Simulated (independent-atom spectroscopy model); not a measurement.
**X-ray fluorescence of PrMo₆S₈**

Material: PrMo₆S₈, density 5.773 g/cm³ (from a DFT-relaxed cell). Calculated with the Sherman equation for a thick sample under monochromatic light: primary fluorescence only, ideal detector. Only a fixed set of main lines is modelled (Kα, Kβ; from Sc Lℓ, Lη, Lα, Lβ1-4,6,15, Lγ1-3; from Gd Mα and Mβ, which are rough), and Siegbahn partners within 80 eV are merged at their weighted mean. Lines under 1 keV or 0.3 % are left out.

Input settings:

```yaml
task: "xrf"
elements: ["Pr", "Mo", "S"]
counts: [1, 6, 8]
density: 5.773   # g/cm^3
photon_energy: 40.0   # keV
incidence_angle: 30   # deg
take_off_angle: 60   # deg
```

Conditions: 40 keV photons, incidence 30°, take-off 60° from the surface.

```csv
energy (keV),assignment,relative intensity,depth (μm)
2.293,"Mo Lα1,2",0.30,1.9
17.374,Mo Kα2,51.9,41
17.479,Mo Kα1,100.0,41
19.601,"Mo Kβ1,3",30.4,49
19.965,Mo Kβ2,4.7,50
```

The depth is the 1/e sampling depth of each line in this geometry.

No peak is listed for Pr, S: its lines are not excited, lie outside the range or fall under the cut.
